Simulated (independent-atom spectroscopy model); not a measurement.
Calculated for a thin film: kinematic factor at the mean atomic weight, Rutherford cross section in the laboratory frame with L'Ecuyer screening, area = atoms × cross section. Energy loss, isotope splitting and nuclear resonances are left out, resolution is ideal, and atoms about as light as the ion give no peak. Conditions: 2 MeV ⁴He ions, scattering angle 160°.

Question: Which composition gives this spectrum?

| energy (keV) | relative intensity |
| --- | --- |
| 1208 | 2.7 |
| 1687 | 100.0 |
| 1755 | 93.7 |

In this model the signal per atom, relative to the largest, is 0.0880 for the peak at 1208, 0.641 for the peak at 1687, 1.00 for the peak at 1755.

A. Zr₁₀Sn₄P₃
B. Zr₁₀Sn₂P
C. Zr₅Sn₃P
D. Zr₁₀Sn₂P₃

Answer: C. Assignments: 1208 P, 1687 Zr, 1755 Sn. Intensity over signal per atom gives P 2.7/0.0880 ≈ 31, Zr 100.0/0.641 ≈ 160, Sn 93.7/1.00 ≈ 94, in the ratio 1 : 5 : 3.
